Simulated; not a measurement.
CaAlSiH:
```
CaAlSiH
1.0
    4.14328     0.00000     0.00000
   -2.07164     3.58819     0.00000
    0.00000     0.00000     4.69823
Ca Al Si H
1 1 1 1
Direct
  0.00000   0.00000   0.99992
  0.66667   0.33333   0.45711
  0.33333   0.66667   0.56589
  0.66667   0.33333   0.08378
```

Relaxed with PBE in a plane-wave PAW code. Indices refer to the conventional cell of P3m1, a = b = 4.1433 Å, c = 4.6982 Å, α = β = 90.00°, γ = 120.00°.

Problem. Simulate the powder diffraction pattern (Cu Kα, λ = 1.54184 Å; lines above 1 %) up to 2θ = 90°.

Solution. Simulated powder pattern, Cu Kα, λ = 1.54184 Å (kinematic, ideal powder, no thermal factors, no anomalous dispersion; the 30 strongest lines at most, above 1 %, up to 2θ = 90°):

| 2θ (°) | d (Å) | I/Imax (%) | hkl |
|---|---|---|---|
| 18.89 | 4.698 | 1.3 | (0001) |
| 24.81 | 3.588 | 3.4 | (1 0 -1 0) |
| 31.37 | 2.852 | 100 | (1 0 -1 1)+(0 1 -1 1) |
| 38.32 | 2.349 | 14 | (0002) |
| 43.69 | 2.072 | 38 | (1 1 -2 0) |
| 46.19 | 1.965 | 8.5 | (0 1 -1 2)+(1 0 -1 2) |
| 54.77 | 1.676 | 18 | (0 2 -2 1)+(2 0 -2 1) |
| 59.49 | 1.554 | 21 | (1 1 -2 2) |
| 64.97 | 1.435 | 11 | (1 0 -1 3)+(0 1 -1 3) |
| 65.46 | 1.426 | 2.8 | (2 0 -2 2)+(0 2 -2 2) |
| 72.55 | 1.303 | 15 | (2 1 -3 1)+(1 2 -3 1) |
| 80.26 | 1.196 | 5.7 | (3 0 -3 0) |
| 81.60 | 1.180 | 5.5 | (0 2 -2 3)+(2 0 -2 3) |
| 82.05 | 1.175 | 3.4 | (1 2 -3 2)+(0004) |
| 87.36 | 1.116 | 3.5 | (0 1 -1 4)+(1 0 -1 4) |

The workflow started from a Materials Project entry (that database holds measured and hypothetical structures alike); the Crystallography Open Database copy checked does not list it. Whether it is the stable phase at ambient conditions was not checked. The PBE relaxation kept the symmetry of its start; whether a distortion lowers the energy is not shown.

Potentials: the later of the program's two PAW sets.
